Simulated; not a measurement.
Input and command of a calculation (plane waves; scalar-relativistic PAW potentials unless the input names others):

```yaml
crystal:
  lattice:
    - [2.2660190593, -5.6265063288, 0.0]
    - [2.2660190593, 5.6265063288, 0.0]
    - [0.0, 0.0, 8.3930930728]
  atoms:
    - { symbol: Ba, position: [0.4411572181, 0.5588427819, 0.75], spin: 2.0 }
    - { symbol: Ba, position: [0.5588427819, 0.4411572181, 0.25] }
    - { symbol: Cd, position: [0.8415469708, 0.1584530292, 0.0563535638] }
    - { symbol: Cd, position: [0.1584530292, 0.8415469708, 0.9436464362] }
    - { symbol: Cd, position: [0.8415469708, 0.1584530292, 0.4436464362] }
    - { symbol: Cd, position: [0.1584530292, 0.8415469708, 0.5563535638] }
    - { symbol: Pt, position: [0.7222816282, 0.2777183718, 0.75] }
    - { symbol: Pt, position: [0.2777183718, 0.7222816282, 0.25] }
basis:
  ecutwfc: 420
kpoints:
  mp_grid: { grid: [10, 10, 6] }
hamiltonian:
  xc: pbe
scf:
  occupations: { method: gaussian, width: 0.1 }
  max_iter: 75
output:
  forces: true
  eigenvalues: true
  stress: true
```

```bash
dft run input.yaml --threads 1 --pin off --max-ram 2560MiB --backend cpu --events-out ev --progress --plain --runs-dir out
```

Task: What will the program do with this input?

Result: The program refuses it, because of a moment without spin polarisation (crystal.atoms[0].spin: not typed → 2.0). Without that key it is accepted.

Abridged log:
```
Error: inconsistent input (magnetization.spin_polarized): false but per-atom `spin:`, `per_species`, `initial_magnetization`, `magnetic_field`, or `spin_locking` is set
```